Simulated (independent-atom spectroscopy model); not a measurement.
## X-ray reflectivity of Cu / GaN

Calculated: specular X-ray reflectivity by Parratt recursion with Névot-Croce roughness and Henke factors; no beam divergence or background; θ is the grazing angle of incidence, not 2θ. Photon energy 10000 eV; layers from the top.

```tsv
layer	density (g/cm³)	thickness (nm)	roughness of its top (nm)
Cu	8.79	5.83	0.11
GaN	6.15	substrate	0.53
```

(θ (°), log₁₀ R): (0.100, -0.03), (0.150, -0.05), (0.200, -0.08), (0.250, -0.14), (0.300, -0.50), (0.350, -0.74), (0.400, -0.99), (0.450, -1.25), (0.500, -1.53), (0.550, -1.84), (0.600, -2.17), (0.650, -2.50), (0.700, -2.73), (0.750, -2.81), (0.800, -2.80), (0.850, -2.78), (0.900, -2.80), (0.950, -2.86), (1.000, -2.95), (1.050, -3.08), (1.100, -3.23), (1.150, -3.40), (1.200, -3.57), (1.250, -3.70), (1.300, -3.77), (1.350, -3.79), (1.400, -3.78), (1.450, -3.78), (1.500, -3.80), (1.550, -3.84), (1.600, -3.90), (1.650, -3.99), (1.700, -4.08), (1.750, -4.18), (1.800, -4.27), (1.850, -4.34), (1.900, -4.39), (1.950, -4.41), (2.000, -4.43), (2.050, -4.45), (2.100, -4.48), (2.150, -4.51), (2.200, -4.56), (2.250, -4.62), (2.300, -4.67), (2.350, -4.73), (2.400, -4.78), (2.450, -4.83), (2.500, -4.87), (2.550, -4.90), (2.600, -4.93), (2.650, -4.96), (2.700, -4.99), (2.750, -5.02), (2.800, -5.06), (2.850, -5.10), (2.900, -5.14), (2.950, -5.18), (3.000, -5.21), (3.050, -5.25)

The reflectivity stays below one half from 0.3° on. Away from its ends the grid shows 1 minimum deeper than 0.02 in log₁₀ R, and log₁₀ R is -5.2 at 3.05°.
